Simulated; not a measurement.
Harmonic thermodynamics of LiGeN

Theory: DFT PBE, scalar-relativistic, plane waves, PAW. Cutoff 420 eV, 12×12×6 k-points (Γ-centred), fixed occupations. No spin polarisation. Phonons by linear response, acoustic sum rule imposed.

The cell, relaxed at this level:
```cif
data_structure
_symmetry_space_group_name_H-M 'P3m1'
_symmetry_Int_Tables_number 156
_cell_length_a 3.0132
_cell_length_b 3.0132
_cell_length_c 4.7332
_cell_angle_alpha 90.000
_cell_angle_beta 90.000
_cell_angle_gamma 120.000
_cell_volume 37.22
loop_
_atom_site_label
_atom_site_type_symbol
_atom_site_symmetry_multiplicity
_atom_site_Wyckoff_symbol
_atom_site_fract_x
_atom_site_fract_y
_atom_site_fract_z
_atom_site_occupancy
Li1 Li 1 c 0.66667 0.33333 0.25631 1
Ge1 Ge 1 a 0.00000 0.00000 0.77683 1
N1 N 1 b 0.33333 0.66667 0.98923 1
```

The cell was found from a structure generator's guess, not taken from experiment. The q mesh is coarse, so values between its points are rough.

Force constants from linear response on a 3×3×2 q mesh, interpolated to a fine mesh.

Phonon density of states, in bins of 10 cm⁻¹:
| bin centre (cm⁻¹) | share of modes (%) |
| --- | --- |
| -15 | 0.0 |
| -5 | 0.0 |
| 5 | 0.0 |
| 15 | 0.0 |
| 25 | 0.1 |
| 35 | 0.1 |
| 45 | 0.3 |
| 55 | 0.4 |
| 65 | 0.4 |
| 75 | 0.6 |
| 85 | 0.7 |
| 95 | 0.9 |
| 105 | 1.1 |
| 115 | 1.5 |
| 125 | 1.9 |
| 135 | 2.3 |
| 145 | 3.3 |
| 155 | 3.3 |
| 165 | 3.3 |
| 175 | 2.7 |
| 185 | 2.0 |
| 195 | 1.1 |
| 205 | 4.1 |
| 215 | 4.0 |
| 225 | 1.8 |
| 235 | 1.9 |
| 245 | 2.3 |
| 255 | 1.7 |
| 265 | 1.3 |
| 275 | 1.1 |
| 285 | 1.0 |
| 295 | 0.9 |
| 305 | 0.8 |
| 315 | 0.8 |
| 325 | 1.1 |
| 335 | 5.9 |
| 345 | 2.8 |
| 355 | 3.2 |
| 365 | 2.9 |
| 375 | 1.4 |
| 385 | 0.6 |
| 395 | 0.3 |
| 405 | 0.2 |
| 415 | 0.2 |
| 425 | 2.0 |
| 435 | 1.5 |
| 445 | 1.5 |
| 455 | 2.2 |
| 465 | 3.4 |
| 475 | 2.6 |
| 485 | 4.6 |
| 495 | 1.9 |
| 505 | 1.3 |
| 515 | 0.7 |
| 525 | 0.4 |
| 535 | 0.1 |
| 545 | 0.0 |
| 555 | 0.1 |
| 565 | 0.8 |
| 575 | 2.3 |
| 585 | 4.5 |
| 595 | 3.0 |
| 605 | 0.2 |
| 615 | 0.1 |
| 625 | 0.0 |

Task: How much zero-point energy does an atom carry?

Result: 60.4 meV.

Task: How large are the vibrational entropy and heat capacity at 300 K?

Result: S = 2.40 k_B and C_V = 2.41 k_B per atom, 80 % of the Dulong–Petit value.

Task: Tabulate them against temperature.

Result:
| T (K) | F_vib (meV/atom) | S (k_B/atom) | C_V (k_B/atom) |
| --- | --- | --- | --- |
| 100 | 59.0 | 0.52 | 0.96 |
| 200 | 50.3 | 1.51 | 1.93 |
| 300 | 33.3 | 2.40 | 2.41 |
| 400 | 9.4 | 3.13 | 2.63 |
| 500 | -20.2 | 3.73 | 2.75 |
| 600 | -54.6 | 4.24 | 2.83 |
| 700 | -93.0 | 4.68 | 2.87 |
| 800 | -135.0 | 5.06 | 2.90 |
| 900 | -180.1 | 5.40 | 2.92 |
| 1000 | -228.1 | 5.71 | 2.93 |

Run time: the PBE phonon run behind this took 4.6 min of wall time on 3 threads of Intel Xeon Platinum 8259CL (Skylake/Cascade Lake), with a peak memory of 1.4 GiB. The command was `dft run input.yaml --threads 3 --pin off --max-ram 7680MiB --backend cpu --events-out ev --progress --plain --runs-dir out`. The host was shared, so the time is rough. The program was a development build.
